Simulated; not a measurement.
# Time and memory for Si16O31F

```yaml
crystal:
  lattice:
    - [0.0, 7.16, 7.16]
    - [7.16, 0.0, 7.16]
    - [7.16, 7.16, 0.0]
  atoms:
    - { symbol: Si, position: [0.1275, 0.1275, 0.1275] }
    - { symbol: Si, position: [0.6275, 0.6275, 0.6275] }
    - { symbol: Si, position: [0.6275, 0.1275, 0.1175] }
    - { symbol: Si, position: [0.1275, 0.6275, 0.6175] }
    - { symbol: Si, position: [0.1175, 0.6275, 0.1275] }
    - { symbol: Si, position: [0.6175, 0.1275, 0.6275] }
    - { symbol: Si, position: [0.1275, 0.1175, 0.6275] }
    - { symbol: Si, position: [0.6275, 0.6175, 0.1275] }
    - { symbol: Si, position: [0.496, 0.496, 0.496] }
    - { symbol: Si, position: [0.996, 0.996, 0.996] }
    - { symbol: Si, position: [0.996, 0.496, 0.012] }
    - { symbol: Si, position: [0.496, 0.996, 0.512] }
    - { symbol: Si, position: [0.012, 0.996, 0.496] }
    - { symbol: Si, position: [0.512, 0.496, 0.996] }
    - { symbol: Si, position: [0.496, 0.012, 0.996] }
    - { symbol: Si, position: [0.996, 0.512, 0.496] }
    - { symbol: F, position: [0.0625, 0.0625, 0.0625] }
    - { symbol: O, position: [0.5625, 0.5625, 0.5625] }
    - { symbol: O, position: [0.5625, 0.0625, 0.3125] }
    - { symbol: O, position: [0.0625, 0.5625, 0.8125] }
    - { symbol: O, position: [0.3125, 0.5625, 0.0625] }
    - { symbol: O, position: [0.8125, 0.0625, 0.5625] }
    - { symbol: O, position: [0.0625, 0.3125, 0.5625] }
    - { symbol: O, position: [0.5625, 0.8125, 0.0625] }
    - { symbol: O, position: [0.031, 0.031, 0.629] }
    - { symbol: O, position: [0.531, 0.531, 0.129] }
    - { symbol: O, position: [0.031, 0.531, 0.309] }
    - { symbol: O, position: [0.531, 0.031, 0.809] }
    - { symbol: O, position: [0.809, 0.129, 0.031] }
    - { symbol: O, position: [0.309, 0.629, 0.531] }
    - { symbol: O, position: [0.129, 0.309, 0.031] }
    - { symbol: O, position: [0.629, 0.809, 0.531] }
    - { symbol: O, position: [0.629, 0.031, 0.031] }
    - { symbol: O, position: [0.129, 0.531, 0.531] }
    - { symbol: O, position: [0.309, 0.031, 0.531] }
    - { symbol: O, position: [0.809, 0.531, 0.031] }
    - { symbol: O, position: [0.031, 0.809, 0.129] }
    - { symbol: O, position: [0.531, 0.309, 0.629] }
    - { symbol: O, position: [0.031, 0.129, 0.309] }
    - { symbol: O, position: [0.531, 0.629, 0.809] }
    - { symbol: O, position: [0.031, 0.629, 0.031] }
    - { symbol: O, position: [0.531, 0.129, 0.531] }
    - { symbol: O, position: [0.531, 0.309, 0.031] }
    - { symbol: O, position: [0.031, 0.809, 0.531] }
    - { symbol: O, position: [0.129, 0.031, 0.809] }
    - { symbol: O, position: [0.629, 0.531, 0.309] }
    - { symbol: O, position: [0.309, 0.031, 0.129] }
    - { symbol: O, position: [0.809, 0.531, 0.629] }
total_charge: 1
kpoints:
  mp_grid: { grid: [2, 2, 2] }
scf:
  occupations: { method: fermi_dirac, width: 0.01 }
hamiltonian:
  xc: pbe
  pseudopotentials: { kind: paw }
output:
  forces: true
  stress: true
  populations: true
  efg: { quadrupole_moments_barn: { O: -0.02558 }, contact_densities: true }
relax:
  f_tol: 0.03
  max_steps: 40
```

```sh
dft run input.yaml --threads 1 --pin off --max-ram 3072MiB --backend cpu --events-out ev --progress --plain --runs-dir out
```

It runs on 1 thread of Arm Neoverse N1 (aarch64; 8 cores open to the job, memory cap 3.0 GiB, no GPU), a shared host with a load of 0.3 a core.

Task: How much time and memory should be set aside?

Result: About 6.5 min of wall time (6.5 min of CPU time) and 1.3 GiB. The run holds 256 valence electrons in 176 bands, about 14331 plane waves a k-point and 4 irreducible k-points, and took 39 SCF iterations, over 6 ionic steps. Times on a shared host vary by tens of per cent.
